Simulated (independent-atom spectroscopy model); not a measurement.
**X-ray reflectivity of ZrN / SrTiO₃**

Calculated: specular X-ray reflectivity by Parratt recursion with Névot-Croce roughness and Henke factors; no beam divergence or background; θ is the grazing angle of incidence, not 2θ. Photon energy 8047.8 eV; layers from the top.

```
 layer  density (g/cm³)  thickness (nm)  roughness of its top (nm)
   ZrN             6.81            2.02                       0.22
SrTiO₃             5.12       substrate                       0.47
```

(θ (°), log₁₀ R): (0.100, -0.01), (0.150, -0.02), (0.200, -0.03), (0.250, -0.05), (0.300, -0.12), (0.350, -0.76), (0.400, -1.15), (0.450, -1.42), (0.500, -1.63), (0.550, -1.80), (0.600, -1.95), (0.650, -2.09), (0.700, -2.21), (0.750, -2.33), (0.800, -2.44), (0.850, -2.54), (0.900, -2.64), (0.950, -2.73), (1.000, -2.83), (1.050, -2.92), (1.100, -3.01), (1.150, -3.09), (1.200, -3.18), (1.250, -3.27), (1.300, -3.35), (1.350, -3.44), (1.400, -3.52), (1.450, -3.61), (1.500, -3.69), (1.550, -3.77), (1.600, -3.85), (1.650, -3.93), (1.700, -4.01), (1.750, -4.09), (1.800, -4.16), (1.850, -4.23), (1.900, -4.30), (1.950, -4.37), (2.000, -4.43), (2.050, -4.49)

The reflectivity stays below one half from 0.35° on. Away from its ends the grid shows no minima deeper than 0.02 in log₁₀ R, and log₁₀ R is -4.5 at 2.05°.
